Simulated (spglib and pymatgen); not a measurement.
Sr$_{3}$BiN in Pm-3m

Space group Pm-3m (No. 221); a = b = c = 5.235 Å, α = β = γ = 90.00°

```tsv
atom	site	symmetry	x	y	z
Sr	3c	4/mm.m	0.0000	0.5000	0.5000
Bi	1a	m-3m	0.0000	0.0000	0.0000
N	1b	m-3m	0.5000	0.5000	0.5000
```

In a 2×2×2 supercell of the conventional cell, repeated periodically, the N atom at (0.5000, 0.5000, 0.5000) of the first cell is removed; no atom relaxes.

Which space group has the crystal after this change?

Cubic, point group m-3m (order 48, from 48), Pearson symbol cP39. Sites in one of the equivalent settings:

Space group Pm-3m (No. 221); a = 10.4699 Å, b = 10.4699 Å, c = 10.4699 Å, α = 90.00°, β = 90.00°, γ = 90.00°

| atom | site | symmetry | x | y | z |
|---|---|---|---|---|---|
| Sr | 6e | 4m.m | 0.0000 | 0.0000 | 0.2500 |
| Sr | 12h | mm2.. | 0.0000 | 0.2500 | 0.5000 |
| Sr | 6f | 4m.m | 0.2500 | 0.5000 | 0.5000 |
| Bi | 8g | .3m | 0.2500 | 0.2500 | 0.2500 |
| N | 3d | 4/mm.m | 0.0000 | 0.0000 | 0.5000 |
| N | 3c | 4/mm.m | 0.0000 | 0.5000 | 0.5000 |
| N | 1b | m-3m | 0.5000 | 0.5000 | 0.5000 |

Coordinates from mp-570008 of the Materials Project (computed, not measured). Worked out with spglib and pymatgen to 0.01 Å.
